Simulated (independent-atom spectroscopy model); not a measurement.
Simulated: angle-resolved photoelectron peak ratio of a uniform film on a substrate, with effective attenuation lengths from TPP-2M inelastic mean free paths (nominal band gaps) corrected for elastic scattering by the single-scattering albedo, Dirac-Hartree-Slater cross sections, magic-angle geometry in the dipole approximation. Angles are from the surface normal. Film B₄C (2.49 g/cm³) on Si (2.33 g/cm³), photon energy 9251.7 eV, peaks B 1s (film) and Si 1s (substrate).

Attenuation lengths: 15.3 nm for the film peak in the film, 12.9 nm for the substrate peak in the film and 12.1 nm in the substrate.

Question: The model is R = R∞·[1 − exp(−d/(L_f cos θ))]/exp(−d/(L_s cos θ)), with L_f and L_s the lengths of the film and substrate peaks in the film, and R∞ = 0.03352 the ratio of the two bulk signals. How thick is the film?

```
emission angle (°)  film/substrate ratio
                 0                 0.116
                10                 0.120
                20                 0.132
                30                 0.157
                40                 0.209
                45                 0.255
                50                 0.328
                55                 0.453
```

Answer: d = 20 nm. At normal emission 1 − exp(−d/L_f) = 0.730 and exp(−d/L_s) = 0.211, which gives R ≈ 0.116.
